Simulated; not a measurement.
Cs2SnI6:
```
CELL_PARAMETERS angstrom
      0.00000     5.91946     5.91946
      5.91946     0.00000     5.91946
      5.91946     5.91946     0.00000
ATOMIC_POSITIONS crystal
  I  0.75634 0.24366 0.24366
  I  0.24366 0.75634 0.24366
  I  0.24366 0.75634 0.75634
  I  0.75634 0.24366 0.75634
  I  0.24366 0.24366 0.75634
  I  0.75634 0.75634 0.24366
  Cs 0.25000 0.25000 0.25000
  Cs 0.75000 0.75000 0.75000
  Sn 0.00000 0.00000 0.00000
```

Relaxed with r²SCAN.

Q: Map the electron localisation function on the plane through (0.756, 0.244, 0.244) spanned by u = [1, 0, 0] and v = [-1, 1, 1] in lattice vectors, from DFT-r²SCAN with PAW potentials.

A: x is the fraction of u, y of v (the angle between them is 90°; rows are the nearest grid lines); atoms in the plane: I at (0.00, 0.00), I at (0.00, 0.51), Cs at (0.50, 0.01), Cs at (0.50, 0.51), Sn at (0.00, 0.76).
```
y \ x   0.000  0.100  0.175  0.275  0.375  0.450  0.550  0.625  0.725  0.825  0.900   1.00
------  -----  -----  -----  -----  -----  -----  -----  -----  -----  -----  -----  -----
1.00    0.949  0.643  0.814  0.024  0.891  0.272  0.270  0.891  0.024  0.814  0.644  0.949
0.925   0.572  0.688  0.451  0.011  0.680  0.892  0.892  0.680  0.011  0.451  0.688  0.572
0.850   0.292  0.251  0.060  0.021  0.011  0.040  0.040  0.011  0.021  0.060  0.251  0.292
0.775   0.001  0.272  0.191  0.046  0.024  0.008  0.008  0.024  0.046  0.191  0.272  0.001
0.700   0.173  0.236  0.127  0.036  0.018  0.006  0.006  0.018  0.036  0.127  0.237  0.173
0.625   0.714  0.500  0.088  0.009  0.102  0.645  0.646  0.103  0.009  0.088  0.500  0.714
0.550   0.234  0.642  0.743  0.019  0.863  0.786  0.786  0.863  0.019  0.743  0.642  0.234
0.450   0.577  0.727  0.705  0.016  0.833  0.868  0.868  0.833  0.016  0.706  0.728  0.577
0.375   0.514  0.267  0.026  0.010  0.035  0.404  0.405  0.035  0.010  0.026  0.267  0.514
0.300   0.006  0.007  0.016  0.026  0.018  0.006  0.006  0.018  0.026  0.016  0.007  0.006
0.225   0.004  0.007  0.017  0.028  0.020  0.007  0.007  0.020  0.028  0.017  0.007  0.004
0.150   0.366  0.115  0.016  0.012  0.015  0.156  0.157  0.015  0.012  0.016  0.115  0.366
0.0750  0.622  0.751  0.619  0.013  0.780  0.896  0.896  0.780  0.013  0.619  0.751  0.622
0.000   0.949  0.643  0.814  0.024  0.891  0.272  0.270  0.891  0.024  0.814  0.644  0.949
```

The density is the valence pseudo-density with augmentation charge, so density and ELF within about 1 Å of a nucleus are not all-electron values.

Space group Fm-3m. Symmetry was held in the r²SCAN relaxation; of distortions, only those at the zone centre were tested. Scalar-relativistic: spin–orbit coupling is off unless named, which matters more the heavier the elements.

Potentials: the later of the program's two PAW sets.
